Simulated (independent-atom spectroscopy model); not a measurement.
X-ray reflectivity of Cu / Al₂O₃

Model calculation of the specular X-ray reflectivity by Parratt recursion with Névot-Croce roughness and Henke factors; no beam divergence or background; θ is the grazing angle of incidence, not 2θ. Photon energy 6930.3 eV; layers from the top.

```
layer  density (g/cm³)  thickness (nm)  roughness of its top (nm)
   Cu              8.6             5.5                       0.23
Al₂O₃             3.95       substrate                       0.91
```

(θ (°), log₁₀ R): (0.100, -0.01), (0.150, -0.01), (0.200, -0.01), (0.250, -0.02), (0.300, -0.03), (0.350, -0.16), (0.400, -0.34), (0.450, -0.50), (0.500, -0.66), (0.550, -0.84), (0.600, -1.02), (0.650, -1.21), (0.700, -1.42), (0.750, -1.63), (0.800, -1.87), (0.850, -2.11), (0.900, -2.36), (0.950, -2.59), (1.000, -2.77), (1.050, -2.87), (1.100, -2.90), (1.150, -2.90), (1.200, -2.90), (1.250, -2.91), (1.300, -2.93), (1.350, -2.97), (1.400, -3.03), (1.450, -3.09), (1.500, -3.17), (1.550, -3.25), (1.600, -3.34), (1.650, -3.44), (1.700, -3.53), (1.750, -3.62), (1.800, -3.69), (1.850, -3.76), (1.900, -3.81), (1.950, -3.86), (2.000, -3.90), (2.050, -3.94), (2.100, -3.97), (2.150, -4.01), (2.200, -4.05), (2.250, -4.09), (2.300, -4.14), (2.350, -4.18), (2.400, -4.23), (2.450, -4.28), (2.500, -4.33), (2.550, -4.38)

The reflectivity stays below one half from 0.4° on. Away from its ends the grid shows no minima deeper than 0.02 in log₁₀ R, and log₁₀ R is -4.4 at 2.55°.
